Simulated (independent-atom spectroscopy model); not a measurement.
Simulated for a thin foil from relativistic binary-encounter-Bethe cross sections with tabulated yields, Coster-Kronig feeding and branching; no absorption or detector response. Only a fixed set of main lines is modelled (Kα, Kβ; from Sc Lℓ, Lη, Lα, Lβ1-4,6,15, Lγ1-3; from Gd Mα and Mβ, which are rough), and Siegbahn partners within 80 eV are merged at their weighted mean. Lines under 0.5 % are left out. Conditions: 200 keV beam, spectrum up to 40 keV.

**Question.** Which composition gives this spectrum?

```
energy (keV)  relative intensity
       0.525               100.0
       0.556                 4.2
       0.568                 1.2
       0.637                31.6
       0.648                 9.8
       0.678                 3.5
       0.693                0.94
       0.720                 1.9
       0.776                40.4
       0.791                11.6
       0.866                 2.2
       1.254                18.7
       5.895                50.1
       6.490                 6.7
       6.925                48.6
       7.649                 6.6
```

In this model the signal per atom, relative to the largest, is 0.499 for the peak at 0.525, 1.00 for the peak at 5.895, 0.970 for the peak at 6.925, 0.746 for the peak at 1.254.

A. MgMn₂Co₂O₈
B. MgMn₃CoO₈
C. MgMnCo₅O₁₂
D. Mg₆MnCoO₈

**Answer.** A. Assignments: 0.525 O Kα1,2, 0.556 Mn Lℓ, 0.568 Mn Lη, 0.637 Mn Lα1,2, 0.648 Mn Lβ1, 0.678 Co Lℓ, 0.693 Co Lη, 0.720 Mn Lβ3,4, 0.776 Co Lα1,2, 0.791 Co Lβ1, 0.866 Co Lβ3,4, 1.254 Mg Kα1,2, 5.895 Mn Kα1,2, 6.490 Mn Kβ1,3, 6.925 Co Kα1,2, 7.649 Co Kβ1,3. Intensity over signal per atom gives O 100.0/0.499 ≈ 200, Mn 50.1/1.00 ≈ 50, Co 48.6/0.970 ≈ 50, Mg 18.7/0.746 ≈ 25, in the ratio 8 : 2 : 2 : 1.
